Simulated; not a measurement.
TiAl (CsCl type, Pm-3m), DFT-PBEsol with PAW potentials, all energies at zero smearing, with the estimated change up to a 700 eV cutoff added, with one set of potentials and settings (totals compare only within such a set). Cell of 2 atoms (1 Ti, 1 Al): -2998.993 eV.

```csv
element,reference phase,E (eV/atom)
Ti,"P6/mmm, 3 atoms in the cell",-2473.9163
Al,"Fm-3m, 1 atoms in the cell",-524.5512
```

Formation energy per atom, worked out: (-2998.993 − 1×(-2473.9163) − 1×(-524.5512))/2 = -0.263 eV/atom (-25 kJ per mol of atoms), at 0 K, without zero-point energy or fitted corrections.

The workflow started from a Materials Project entry (that database holds measured and hypothetical structures alike); the Crystallography Open Database copy checked does not list it. With Ti and Al taken as one species the cell has the higher symmetry Im-3m, so it may be an ordered model of a mixed-site phase. It is not the phase usual at ambient conditions (space group No. 123). Symmetry was held in the PBEsol relaxation. At this level the phase is mechanically unstable. The run is not spin-polarised. The references are the lowest solids computed at this level, not always the standard phases.

Potentials: the earlier of the program's two PAW sets. The files were generated under PBE; for other functionals the program regenerates the frozen cores, and for LDA and PBEsol the local potential too.
